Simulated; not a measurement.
# Is this Al3Fe stable against decomposition?

Computed with an electronic-structure code, DFT PBE, scalar-relativistic, plane waves, PAW. All cells share a 420 eV cutoff and Γ-centred k meshes spaced at most about 0.3 Å⁻¹ (about 0.25 or finer for metals, 2π included). Spin is collinear in cells that carry moments; the others ran without spin or lost their moments.

Formation energies are uncorrected and refer to the elements' standard structures at the same level.

Temperature and zero-point effects are left out. The magnetic state reached may not be the lowest.

The competitors are the elements and 7 reference phases of this chemical system (from databases or known types: Al13Fe4, Al3Fe, Al6Fe, AlFe, AlFe2, AlFe3, AlFe4), relaxed at the same level; other known phases may be missing.

The candidate was reached from: random cell.

```yaml
crystal:
  lattice:
    - [3.17971, 0.00000, 0.00000]
    - [0.00000, 3.17971, 0.00000]
    - [0.00000, 0.00000, 5.47956]
  atoms:
    - { symbol: Al, position: [0.00000, 0.00000, 0.50000] }
    - { symbol: Al, position: [0.50000, 0.50000, 0.77130] }
    - { symbol: Al, position: [0.50000, 0.50000, 0.22870] }
    - { symbol: Fe, position: [0.00000, 0.00000, 0.00000] }
```

The lowest competing mixture at this composition:

```json
{"phase": "AlFe", "space group": "Pm-3m (No. 221)", "source": "Materials Project", "share of atoms": "0.0556", "ΔE_f (eV/atom)": "-0.316"}
{"phase": "Al13Fe4", "space group": "C2/m (No. 12)", "source": "Materials Project", "share of atoms": "0.9444", "ΔE_f (eV/atom)": "-0.322"}
```

Task: What are the hull's energy here, the candidate's formation energy and its margin?

Result: The hull lies at -0.322 eV/atom, the weighted sum of the last column. The candidate has -0.169 eV/atom, which is 153 meV/atom above it (152 meV/atom from unrounded values). The candidate matches no cell in the subsets of the Crystallography Open Database and the Materials Project at hand. It is metastable at best. Shaken at random and relaxed again it fell by 43 meV/atom, so it probably isn't a firm minimum. It carries parallel moments up to 0.9 μB.
